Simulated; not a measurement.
Bi$_{2}$Se$_{3}$ in space group R-3m (No. 166; Bi on 6c, Se on 3a, Se on 6c) under volume change, plane-wave PAW PBE+D3(BJ), shape and atoms relaxed at each volume.

```csv
V (Å³/atom),E − E(relaxed) (meV/atom),P (GPa),gap on the k-mesh (eV)
25.662,36.0,5.18,0.01
26.508,14.6,3.03,0.04
27.354,3.3,1.32,0.09
28.200,0.0,0.00,0.16
29.046,2.6,-0.96,0.25
29.892,9.0,-1.46,0.39
30.738,17.3,-1.66,0.55
```

**Question.** What does a third-order Birch–Murnaghan fit to all seven pressures give for V₀, B₀ and B′?

**Answer.** V₀ = 28.21 Å³/atom, B₀ = 34.1 GPa, B′ = 11.0. These are values for the whole range: the fit doesn't follow this layered crystal closely, and the pressures next to the relaxed volume give a stiffer B₀.

The cell was relaxed with PBE+D3(BJ) under the symmetry of its start. Scalar-relativistic: spin–orbit coupling is off unless named, which matters more the heavier the elements.

Potentials: the later of the program's two PAW sets.
